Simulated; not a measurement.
An ordered 4-atom cell of AgScSe₂ on the rocksalt lattice (R-3m), relaxed with r2SCAN. The symmetry is R-3m (No. 166, trigonal); a = 3.931 Å, c = 19.746 Å in the conventional setting, 22.02 Å³ an atom. Ag is surrounded by 6 Se at 2.88 Å; Sc is surrounded by 6 Se at 2.73 Å; Se is surrounded by 3 Sc at 2.73 Å and 3 Ag at 2.88 Å.

The axes x, y and z are those of this cell:
```yaml
crystal:
  lattice:
    - [1.96538, 1.13471, 6.58209]
    - [-1.96538, 1.13471, 6.58209]
    - [0.00000, -2.26943, 6.58209]
  atoms:
    - { symbol: Ag, position: [0.00000, 0.00000, 0.00000] }
    - { symbol: Sc, position: [0.50000, 0.50000, 0.50000] }
    - { symbol: Se, position: [0.24338, 0.24338, 0.24338] }
    - { symbol: Se, position: [0.75662, 0.75662, 0.75662] }
```

Unstrained: PBE gives an indirect gap of 0.960 eV, from T to F; the least direct gap is 1.432 eV at T. With r2SCAN the valence top lies at T and the conduction bottom at F, 1.304 eV higher; the smallest vertical gap, at T, is 1.784 eV. Meshes: PBE 8×8×8, r2SCAN 8×8×8. Strains are changes of length per length. After each strain the atoms were relaxed again with r2SCAN within the symmetry that the strain leaves, so tilts or polar shifts that break it weren't tested; points keep the names that they have in the unstrained zone. Note: simulated data, non-magnetic, for a generated structure that need not be the stable one.

**Question.** Estimate what biaxial +1.69 % in x and y, z held does to the gap.

**Answer.** PBE: the gap goes from 0.960 to 1.085 eV (+0.125 eV). r2SCAN: the gap goes from 1.304 to 1.428 eV (+0.124 eV). The r2SCAN energy rises by 6.3 meV an atom.

Spin-orbit coupling is left out.

Wall time of the runs with 4 atoms in the input: PBE single point (2 runs), 3.7 to 6.9 s each; r2SCAN single point (2 runs), 10 to 16 s each. They ran on 2 to 4 threads of Arm Neoverse V1 or Intel Xeon Platinum 8259CL (Skylake/Cascade Lake). Launch command of the longest: `dft run input.yaml --threads 2 --pin off --max-ram 2211MiB --backend cpu --events-out ev --progress --plain --runs-dir out`. This isn't a like-for-like benchmark. The hosts were shared, so the times are rough. The program was a development build.
